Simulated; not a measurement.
A generator proposed this cell of Cu3Ru.

```cif
data_structure
_symmetry_space_group_name_H-M 'P 1'
_symmetry_Int_Tables_number 1
_cell_length_a 5.0766
_cell_length_b 5.0766
_cell_length_c 4.1661
_cell_angle_alpha 90.000
_cell_angle_beta 90.000
_cell_angle_gamma 90.000
_cell_volume 107.37
loop_
_atom_site_label
_atom_site_type_symbol
_atom_site_fract_x
_atom_site_fract_y
_atom_site_fract_z
_atom_site_occupancy
Cu1 Cu 0.00000 0.50000 0.52369 1
Cu2 Cu 0.50000 0.00000 0.47631 1
Cu3 Cu 0.50000 0.00000 0.97631 1
Cu4 Cu 0.00000 0.50000 0.02369 1
Cu5 Cu 0.00000 0.00000 0.00000 1
Cu6 Cu 0.50000 0.50000 0.50000 1
Ru1 Ru 0.00000 0.00000 0.50000 1
Ru2 Ru 0.50000 0.50000 0.00000 1
```

The calculation used an electronic-structure code, DFT PBE, scalar-relativistic, plane waves, PAW. Settings: cutoff 420 eV, Γ-centred mesh 4×4×4 on the computed 8-atom cell, Gaussian smearing of 0.10 eV; no spin polarisation.

The zero of energy is the elements' standard structures at the same level; no fitted shifts are applied.

**Question.** What does a single point on this coarse mesh give?

**Answer.** The pressure is 28.1 GPa (the mean over three directions, positive in compression), the largest force is 0.22 eV/Å, and the energy is +1.48 eV/atom against the elements. The shortest distance is 2.08 Å.

**Question.** Is it a good guess?

**Answer.** A poor one: relaxing gains about 1.2 eV/atom (the start's value is from the coarse mesh, so the gain is rough) in 27 ionic steps and ends at +0.32 eV/atom on the finer mesh. The symmetry goes from P4_2/nmc (No. 137) to I4/mmm (No. 139), and the primitive cell from 8 to 4 atoms. The volume per atom shrinks by 5.4 %, from 13.4 to 12.7 Å³. The shortest distance goes from 2.08 Å (Cu–Ru and Cu–Cu) to 2.55 Å (Cu–Ru and Cu–Cu). Conventional cell: a = 4.175 Å, c = 5.829 Å. Around Cu on a site of symmetry -4m2 lie 4 Cu at 2.55 Å, 4 Ru at 2.55 Å and 6 Cu at 2.91–2.95 Å; around Cu on a site of symmetry 4/mmm lie 8 Cu at 2.55 Å and 6 Ru at 2.91–2.95 Å; Ru has 8 Cu at 2.55 Å and 6 Cu at 2.91–2.95 Å.

The last run used collinear spin, a 16×16×16 mesh for its 4-atom cell and Gaussian smearing of 0.10 eV. The magnetic state reached may not be the lowest. The relaxation can't lower the symmetry of the start, and the grade says only how near the guess is to its own end. Symmetry constrained the relaxation, so the result can be a saddle point. Another cell of Cu3Ru relaxed alike but without spin, in Pm-3m, lies 29 meV/atom lower, so this cell isn't the stable form at this level.

Wall-clock times with 4 to 8 atoms in the input, where recorded: PBE single point (2 runs), 24 to 25 s each; PBE cell relaxation (3 runs), 4.7 to 35 min each. They ran on one thread of Intel Xeon at 2.5 GHz (Skylake/Cascade Lake). Launch command: `dft run input.yaml --threads 1 --pin off --max-ram 2560MiB --backend cpu --events-out ev --progress --plain --runs-dir out`. Each time covers all that its run computed. The hosts were shared, so the times are rough. The program was a development build.
